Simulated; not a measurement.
Li₃P in space group P6_3/mmc (No. 194; Li on 2b, Li on 4f, P on 2c) at seven volumes, the unnamed program at the r²SCAN level (PAW), shape and atoms relaxed at each. One row is withheld.

```tsv
V (Å³/atom)	P (GPa)
13.310	?
13.749	2.86
14.188	1.33
14.626	0.00
15.065	-1.15
15.504	-2.15
15.943	-3.02
```

Problem. Fit the shown pressures and predict the withheld one.

Solution. Third-order Birch–Murnaghan: P = (3/2)B₀(x^(7/2) − x^(5/2))[1 + (3/4)(B′ − 4)(x − 1)] with x = (V₀/V)^(2/3). Least squares on the six rows gives V₀ = 14.627 Å³/atom, B₀ = 41.18 GPa, B′ = 3.74. At V = 13.310, x = 1.0649 and P = 4.63 GPa. The run itself gave 4.63 GPa.

The workflow started from a Materials Project entry (that database holds measured and hypothetical structures alike); the Crystallography Open Database files this formula in space group No. 194, but the cells were not matched. Its standing as an ambient phase is unchecked. The r²SCAN relaxation kept the symmetry of its start; its stability against distortions is not shown here.

Potentials: the later of the program's two PAW sets.
